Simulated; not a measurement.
Computed with an electronic-structure code (plane waves, PAW, 600 eV cutoff): PBEsol, scalar-relativistic, no spin polarisation, 6×6×6 k-mesh, Gaussian smearing of 0.05 eV. The datasets are the program's generated set soft_2.

A compound XHg3 has these computed properties.

- Space group: Pm-3m (No. 221)
- Conventional cell: a = 4.986 Å, b = 4.986 Å, c = 4.986 Å, α = 90.00°, β = 90.00°, γ = 90.00°
- Volume: 30.99 Å³/atom
- Band gap: zero (metallic)
- Density of states at the Fermi level: about 0.7 states/(eV·atom)
- Formation energy from the elements (0 K, uncorrected): -0.31 eV/atom
- Bulk modulus (Birch–Murnaghan): 30 GPa
- Pressure derivative B0′: 6.3

Sites: X on 1a, Hg on 3c.

**Question.** Which element is X?
A. Fr
B. Th
C. Ra
D. Ac

**Answer.** C. X is Ra, so the compound is RaHg3.

The structure was built from a prototype; whether the compound forms in it isn't claimed.

No spin–orbit coupling, a notable omission for heavy elements.

Time and hardware: 5 of the runs behind this (PBEsol single point; inputs of 4 atoms) took 4.9 to 22 s of wall time each (median 5.5 s), on 4 threads (processor not recorded). The program was a development build.
